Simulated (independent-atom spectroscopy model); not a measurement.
Simulated ion backscattering from a thin film (Rutherford cross sections with L'Ecuyer screening, mean atomic weights, no energy loss or resonances); ideal resolution, and atoms about as light as the ion give no peak. Conditions: 2 MeV ⁷Li ions, scattering angle 170°.

Problem. Which composition gives this spectrum?

```csv
energy (keV),relative intensity
309,0.52
1410,44.8
1773,100.0
```

In this model the signal per atom, relative to the largest, is 0.00523 for the peak at 309, 0.149 for the peak at 1410, 1.00 for the peak at 1773.

A. Pa₂Br₃O
B. PaBr₃O
C. Pa₂Br₃O₂
D. Pa₂Br₃O₃

Solution. B. Assignments: 309 O, 1410 Br, 1773 Pa. Intensity over signal per atom gives O 0.52/0.00523 ≈ 100, Br 44.8/0.149 ≈ 300, Pa 100.0/1.00 ≈ 100, in the ratio 1 : 3 : 1.
